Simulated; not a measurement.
# MnNbSi, several self-consistent solutions

```yaml
crystal:
  lattice:
    - [6.41600, 0.00000, 0.00000]
    - [-3.20800, 5.55642, 0.00000]
    - [0.00000, 0.00000, 7.10600]
  atoms:
    - { symbol: Mn, position: [0.24200, 0.00000, 0.00000] }
    - { symbol: Mn, position: [0.75800, 0.75800, 0.00000] }
    - { symbol: Mn, position: [0.00000, 0.24200, 0.00000] }
    - { symbol: Nb, position: [0.58900, 0.00000, 0.25000] }
    - { symbol: Nb, position: [0.41100, 0.41100, 0.25000] }
    - { symbol: Nb, position: [0.00000, 0.58900, 0.25000] }
    - { symbol: Si, position: [0.33333, 0.66667, 0.00000] }
    - { symbol: Si, position: [0.66667, 0.33333, 0.00000] }
    - { symbol: Si, position: [0.00000, 0.00000, 0.25000] }
    - { symbol: Mn, position: [0.24200, 0.00000, 0.50000] }
    - { symbol: Mn, position: [0.75800, 0.75800, 0.50000] }
    - { symbol: Mn, position: [0.00000, 0.24200, 0.50000] }
    - { symbol: Nb, position: [0.58900, 0.00000, 0.75000] }
    - { symbol: Nb, position: [0.41100, 0.41100, 0.75000] }
    - { symbol: Nb, position: [0.00000, 0.58900, 0.75000] }
    - { symbol: Si, position: [0.33333, 0.66667, 0.50000] }
    - { symbol: Si, position: [0.66667, 0.33333, 0.50000] }
    - { symbol: Si, position: [0.00000, 0.00000, 0.75000] }
```

Method: r2SCAN, PAW datasets, plane waves to 500 eV, 6×6×5 Γ-centred mesh, fermi-dirac occupations of width 0.050 eV. The atoms are fixed and numbered as listed; spin is collinear, without spin-orbit coupling.

The cycle has several fixed points for this cell. Moments (μB):

```
state   Mn1   Mn2    Mn3   Mn10   Mn11   Mn12  other atoms together  size of the net moment a cell
    A  0.00  0.00   0.00   0.00   0.00   0.00                  0.00                           0.00
    B  2.86  2.80   2.80   2.58  -2.74  -2.74                 -0.60                           4.96
    C  2.75  2.75  -2.48  -2.75  -2.75   2.48                  0.00                           0.00
    D  2.79  2.79   2.79  -2.79  -2.79  -2.79                  0.00                           0.00
    E  2.79  2.66  -2.57   2.57  -2.66  -2.79                  0.00                           0.00
    F  2.95  2.95   2.95   2.95   2.95   2.95                 -1.26                          16.81
```

Site moments are taken in small spheres that don't touch (radius about 0.4 of the atom's shortest bond), so those of the magnetic atoms read low, and they needn't add up to the net moment. State A was run without spin polarisation.

**Question.** What is the order in energy at zero smearing?

**Answer.** State E (antiparallel, compensated) is lowest; B (antiparallel, not compensated) lies 9.5 meV above it, D (antiparallel, compensated) lies 10.4 meV above it, F (parallel moments) lies 29 meV above it, C (antiparallel, compensated) lies 31 meV above it, A (without moments) lies 176 meV above it, all counted an atom of the cell.

**Question.** Which states have a gap on the mesh, and what pressure does each exert on this cell?

**Answer.** A: no gap, -7.9 GPa; B: no gap, 4.8 GPa; C: no gap, 4.3 GPa; D: no gap, 5.2 GPa; E: no gap, 3.8 GPa; F: no gap, 7.0 GPa (positive in compression). Moments take up room: without them the pressure is lower, so that state wants a smaller cell.

**Question.** What does magnetism gain here?

**Answer.** 176 meV an atom of the cell, or 527 meV for each Mn atom, against state A, which has none. In a metal like this the level decides whether moments form at all, so this is no ordering energy.

Of 5 runs begun from atoms with typed moments, each in a different pattern, 1 ended in state E: one start isn't enough to call a state the ground state.

The cell is that of a Crystallography Open Database entry, unchanged but doubled along one cell vector so that moments can oppose.

Caveats: only orders that fit this cell and collinear spins were tried, so the true order may need a larger cell or canted moments; atoms and cell are not relaxed, and each state would relax in its own way; r2SCAN overestimates the moments and magnetic energies of itinerant metals, and can make a paramagnetic metal magnetic; the k mesh is coarse, so differences of a few meV are uncertain where a state is a metal; one start a pattern, so a lower state of the same pattern may exist; the nearest magnetic atoms form triangles, which frustrates antiparallel coupling, so the true order may be non-collinear or need another cell; the atoms stand off equilibrium, with forces up to 0.8 eV/Å.
